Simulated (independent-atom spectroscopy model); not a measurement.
**ZrFe₂: calculated X-ray and electron spectroscopy data**

Density 7.573 g/cm³ (from a cell in the Crystallography Open Database); formula mass 203 g/mol; mass fractions Zr 45.0 %, Fe 55.0 %.

**Core-loss edges.** Calculated core-loss signals from Born partial cross sections, each subshell integrated from its own tabulated edge; fine structure, white lines and giant resonances are missing. Listed are K, p, d and f edges from 35 to 3200 eV; where a pair is split by more than 0.35 of the window only the lower edge is given, and overlap of windows is ignored.

Conditions: 80 keV beam, collection semi-angle 20 mrad, window 100 eV.

```
edge (eV)  assignment  relative intensity  cross section (b)
       53     Fe M2,3               100.0              63900
      179     Zr M4,5                50.1              64000
      330     Zr M2,3                 5.0               6420
      707     Fe L2,3                 5.9               3740
     2223       Zr L3               0.076               96.7
```

**X-ray optical constants.** With n = 1 − δ + iβ, δ and β are computed by summing Henke factors over the formula unit; they are rough near edges. The attenuation length counts photoabsorption alone, and no critical angle is given where β exceeds 0.3 δ.

```
hν (eV)          δ          β  attenuation length (μm)  critical angle (°)
   73.6  8.352e-02  4.639e-02                   0.0289                   –
    277  7.870e-03  5.849e-03                   0.0609                   –
    600  2.400e-03  9.461e-04                    0.174                   –
  676.8  1.602e-03  6.560e-04                    0.222                   –
   1030  1.154e-03  4.711e-04                    0.203                   –
 1253.6  8.198e-04  2.409e-04                    0.327                2.32
   3810  9.635e-05  1.164e-05                     2.22               0.795
 6403.8  3.324e-05  1.715e-06                     8.98               0.467
```

The total electron density is 2.07 per Å³.

**Electron mean free paths.** Computed with TPP-2M (inelastic) and free-atom Dirac partial waves (elastic, transport); the effective attenuation length for overlayers is L = λ(1 − 0.738 ω) with albedo ω = λ/(λ + λ_tr). The TPP-2M gap parameter is set to 0, which shortens the paths if the solid is an insulator. Both formulas are extrapolated above 2 keV.

TPP-2M valence count per formula unit: 20; free-electron plasmon energy 24.9 eV.

```
energy (eV)  inelastic λ (nm)  elastic (nm)  transport (nm)  albedo  attenuation length (nm)
        604              1.19         0.526            2.32   0.340                    0.894
        700              1.33         0.570            2.74   0.326                     1.01
       1200              1.98         0.769            5.42   0.267                     1.59
       2000              2.94          1.04            10.8   0.213                     2.48
       3000              4.06          1.33            19.5   0.173                     3.54
       5840              7.02          2.07            53.6   0.116                     6.42
       8000              9.13          2.59            88.0   0.094                     8.50
      10000              11.0          3.03             125   0.081                     10.4
```

**Photoelectron survey.** Simulated without chemical shifts from Dirac-Slater cross sections, dipole angular factors and TPP-2M paths; analyser transmission is flat. The TPP-2M gap parameter is set to 0, which shortens the paths if the solid is an insulator. At this photon energy non-dipole terms are ignored and TPP-2M is extrapolated. Listed are full shells bound by more than 14 eV, with kinetic energy above 150 eV and area above 1 % of the strongest (a doublet is listed only if both partners pass the cuts on binding and kinetic energy, and then whole if its stronger partner passes 1 %); Auger lines and the 2s levels of N, O and F are left out, and shallow levels are bands in real solids.

Conditions: photon energy 5414.7 eV, 60° between source and analyser.

```tsv
binding energy (eV)	assignment	relative intensity
27.1	Zr 4p3/2	2.8
28.5	Zr 4p1/2	1.5
50.6	Zr 4s	2.9
52.7	Fe 3p	7.3
91.3	Fe 3s	9.0
178.8	Zr 3d5/2	4.0
181.1	Zr 3d3/2	2.8
329.8	Zr 3p3/2	20.0
343.5	Zr 3p1/2	11.0
430.3	Zr 3s	16.6
706.8	Fe 2p3/2	34.7
719.9	Fe 2p1/2	18.5
844.6	Fe 2s	55.4
2223.0	Zr 2p3/2	100.0
2307.0	Zr 2p1/2	53.8
2532.0	Zr 2s	58.4
```
